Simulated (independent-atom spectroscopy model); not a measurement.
## Angle-resolved photoemission from 0.69 nm TiN on Al₂O₃

Model calculation of the angle-resolved photoelectron peak ratio of a uniform film on a substrate, with effective attenuation lengths from TPP-2M inelastic mean free paths (nominal band gaps) corrected for elastic scattering by the single-scattering albedo, Dirac-Hartree-Slater cross sections, magic-angle geometry in the dipole approximation. Angles are from the surface normal. Film TiN (4.6 g/cm³) on Al₂O₃ (3.95 g/cm³), photon energy 9251.7 eV, peaks Ti 1s (film) and Al 1s (substrate).

Attenuation lengths: 5.98 nm for the film peak in the film, 9.99 nm for the substrate peak in the film and 12.7 nm in the substrate.

The ratio is R = R∞·[1 − exp(−d/(L_f cos θ))]/exp(−d/(L_s cos θ)), with L_f and L_s the first two lengths and R∞ = 3.273 the ratio of the bulk signals, which holds the third.

```
emission angle (°)  film/substrate ratio
                 0                 0.382
                10                 0.388
                20                 0.407
                30                 0.442
                40                 0.501
                45                 0.543
                50                 0.599
                55                 0.672
```
